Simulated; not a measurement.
Crystals of one structure type (CsCl type), relaxed and computed with DFT-PBE with PAW potentials.

| crystal | a (Å) | ΔH_f (eV/atom) | B₀ by P(V) fit (GPa) |
|---|---|---|---|
| MoP | 3.003 | -0.37 | 234 |
| ZrMo | 3.341 | 0.07 | 150 |
| MoPd | 3.159 | 0.46 | 212 |
| TeMo | 3.335 | 0.35 | 155 |
| MoW | (withheld) | (withheld) | (withheld) |
| MoPt | 3.176 | 0.23 | 245 |

**Question.** What belongs in the gaps?

**Answer.** 
- MoW, a (Å): 3.172
- MoW, ΔH_f (eV/atom): -0.01
- MoW, B₀ by P(V) fit (GPa): 280

Constructed cells (a structure type filled with these elements, in neither database checked): MoP, CsCl type. Typed or built starts, not in the databases checked: ZrMo, CsCl type; MoPd, CsCl type; TeMo, CsCl type; MoW, CsCl type; MoPt, CsCl type. All cells were relaxed under the symmetry of their starts (and spin orders); stability against distortions was not tested throughout. Rows with no word on spin ran without spin polarisation. Spin–orbit coupling is left out wherever it is not named.

Potentials: the earlier of the program's two PAW sets.

Formation energies count from the lowest solids of the elements computed at the same level, not from gases.
